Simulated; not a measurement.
SiO2:
```cif
data_O4Si2
_chemical_formula_sum 'Si2 O4'
_space_group_name_H-M_alt 'P 1'
_space_group_IT_number 1
_cell_length_a 2.82133
_cell_length_b 2.82133
_cell_length_c 8.60539
_cell_angle_alpha 90.000
_cell_angle_beta 90.000
_cell_angle_gamma 90.000
loop_
_space_group_symop_operation_xyz
  'x, y, z'
loop_
_atom_site_label
_atom_site_type_symbol
_atom_site_fract_x
_atom_site_fract_y
_atom_site_fract_z
_atom_site_occupancy
Si1 Si 0.00000 0.00000 0.00000 1
Si2 Si 0.50000 0.50000 0.50000 1
O1 O 0.00000 0.50000 0.09925 1
O2 O 0.00000 0.50000 0.59925 1
O3 O 0.50000 0.00000 0.40075 1
O4 O 0.50000 0.00000 0.90075 1
```

Relaxed with PBEsol.

Decompose the optical modes at the zone centre into irreducible representations, and say which are infrared and Raman allowed.

Point group 4/mmm: Γ_opt = A1g + A2u + 2B1g + B2u + 3Eg + 2Eu. Infrared: A2u, Eu. Raman: A1g, B1g, Eg.

Assign frequencies (DFPT, PBEsol (plane waves, PAW); without the LO–TO term).

B1g 48, Eg 50, Eu 377, Eg 379, B2u 599, A1g 603, A2u 824, Eu 904, Eg 906, B1g 914 cm⁻¹.

Subscripts of B labels follow the axes of the standard setting.

Space group P4_2/nmc. A made-up cell: these elements were put on the sites of a structure type; neither database checked (COD, Materials Project) lists it. It is not the phase usual at ambient conditions (space group No. 92, 152, 154). The cell was relaxed with PBEsol under the symmetry of its start; phonons on a q-mesh show no instability.

Potentials: the earlier of the program's two PAW sets. The files were generated under PBE; for other functionals the program regenerates the frozen cores, and for LDA and PBEsol the local potential too.
